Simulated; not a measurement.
PtC (P-6m2), relaxed with r²SCAN (plane waves, PAW): a = 3.0044 Å, b = 3.0044 Å, c = 2.8643 Å, α = 90.00°, β = 90.00°, γ = 120.00°.

* **ΔH_f (eV/atom)**: 1.57
* **B₀ by P(V) fit (GPa)**: 259

Question: The same phase is relaxed and computed with PBE in the same code. What are the cell and these values now?

Answer: a = b = 3.0195 Å, c = 2.8732 Å, α = β = 90.00°, γ = 120.00°.

ΔH_f (eV/atom): 1.55
B₀ by P(V) fit (GPa): 242

Typed or built starts, not in the databases checked: PtC, P-6m2 (Pt on 1a, C on 1d). All cells were relaxed under the symmetry of their starts (and spin orders); stability against distortions was not tested throughout. Named crystals with no word on spin ran without spin polarisation. Spin–orbit coupling is left out wherever it is not named.

Potentials: the earlier of the program's two PAW sets. The files were generated under PBE; for other functionals the program regenerates the frozen cores, and for LDA and PBEsol the local potential too.

The program is a plane-wave DFT code.

Formation energies count from the lowest solids of the elements computed at the same level, not from gases.
